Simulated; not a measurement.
Crystals of one structure type (Cu3Au type), relaxed and computed with plane-wave PAW PBEsol.

```tsv
crystal	a (Å)	ΔH_f (eV/atom)	highest Γ mode, no LO–TO term (cm⁻¹)	B₀ by P(V) fit (GPa)
Ru3W	3.817	-0.03	192	339
TaW3	?	?	?	?
Ir3W	3.856	-0.29	169	381
Pt3W	3.923	-0.06	161	306
```

Q: What belongs in the gaps?

A: 
- TaW3, a (Å): 4.042
- TaW3, ΔH_f (eV/atom): 0.47
- TaW3, highest Γ mode, no LO–TO term (cm⁻¹): 198
- TaW3, B₀ by P(V) fit (GPa): 271

Constructed cells (a structure type filled with these elements, in neither database checked): Ru3W, Cu3Au type; TaW3, Cu3Au type; Ir3W, Cu3Au type; Pt3W, Cu3Au type. Unstable at this level: TaW3, Cu3Au type. All cells were relaxed under the symmetry of their starts (and spin orders); stability against distortions was not tested throughout. Named crystals with no word on spin ran without spin polarisation. Spin–orbit coupling is left out wherever it is not named.

Potentials: the earlier of the program's two PAW sets. The files were generated under PBE; for other functionals the program regenerates the frozen cores, and for LDA and PBEsol the local potential too.

Formation energies count from the lowest solids of the elements computed at the same level, not from gases.
